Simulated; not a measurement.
ScGeCN (P3m1), relaxed with PBE (plane waves, PAW): a = b = 3.4037 Å, c = 5.3759 Å, α = β = 90.00°, γ = 120.00°.

| Quantity | Value |
|---|---|
| gap (eV) | 2.20 |
| ΔH_f (eV/atom) | -0.43 |
| B₀ by P(V) fit (GPa) | 138 |
| electron conductivity mass (mₑ) | 0.72 |

The same phase is relaxed and computed with r²SCAN in the same code. What are the cell and these values now?

a = b = 3.3857 Å, c = 5.3309 Å, α = β = 90.00°, γ = 120.00°.

gap (eV): 2.58
ΔH_f (eV/atom): -0.59
B₀ by P(V) fit (GPa): 151
electron conductivity mass (mₑ): 0.67

Typed or built starts, not in the databases checked: ScGeCN, P3m1 (Sc on 1b, Ge on 1c, C on 1b, N on 1c). All cells were relaxed under the symmetry of their starts (and spin orders); stability against distortions was not tested throughout. Named crystals with no word on spin ran without spin polarisation. Scalar-relativistic: spin–orbit coupling is off unless named, which matters more the heavier the elements.

Potentials: the earlier of the program's two PAW sets. The files were generated under PBE; for other functionals the program regenerates the frozen cores, and for LDA and PBEsol the local potential too.

The program is a plane-wave DFT code.

Formation energies count from the lowest solids of the elements computed at the same level, not from gases.
